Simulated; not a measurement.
Level of theory: DFT PBE, scalar-relativistic, plane waves, PAW. Settings: cutoff 420 eV, Γ-centred meshes no coarser than 0.19 Å⁻¹ for metals and 0.3 Å⁻¹ for insulators (2π included), Gaussian smearing.

All energies are static (0 K, no zero-point motion). Only the structures computed here compete, so a lower one can exist. For metals, differences of a few meV/atom aren't resolved. Spin–orbit coupling is left out. No run is spin-polarised.

4 distinct structures were compared, and 3 of them are shown here.

(1) Which of these relaxed structures of Cd2Hg is the lowest in energy?
A.

Space group Fd-3m:1 (No. 227). a = 8.482 Å, b = 8.482 Å, c = 8.482 Å, α = 90.00°, β = 90.00°, γ = 90.00°
| atom | site | symmetry | x | y | z |
| --- | --- | --- | --- | --- | --- |
| Cd | 16d | .-3m | 0.1250 | 0.6250 | 0.1250 |
| Hg | 8a | -43m | 0.5000 | 0.0000 | 0.5000 |

B.

Space group I4/mmm (No. 139). a = 4.035 Å, b = 4.035 Å, c = 8.807 Å, α = 90.00°, β = 90.00°, γ = 90.00°
```json
{"atom": "Cd", "site": "4e", "symmetry": "4mm", "x": "0.0000", "y": "0.0000", "z": "0.3337"}
{"atom": "Hg", "site": "2a", "symmetry": "4/mmm", "x": "0.0000", "y": "0.0000", "z": "0.0000"}
```

C.

Space group P6_3/mmc (No. 194). a = 3.448 Å, b = 3.448 Å, c = 14.060 Å, α = 90.00°, β = 90.00°, γ = 120.00°
```tsv
atom	site	symmetry	x	y	z
Cd	4f	3m.	0.3333	0.6667	0.5834
Hg	2c	-6m2	0.3333	0.6667	0.2500
```

Answers

(1) B. The I4/mmm (No. 139) one; the nearest of the others lies 27 meV/atom higher.

Time and hardware: 8 of the runs behind this (PBE cell relaxation; inputs of 2 to 6 atoms) took 12 s to 7.9 min of wall time each (median 3.1 min), on 1 to 2 threads of Arm Neoverse V1 (where recorded). Some hosts were shared, and the program was a development build.
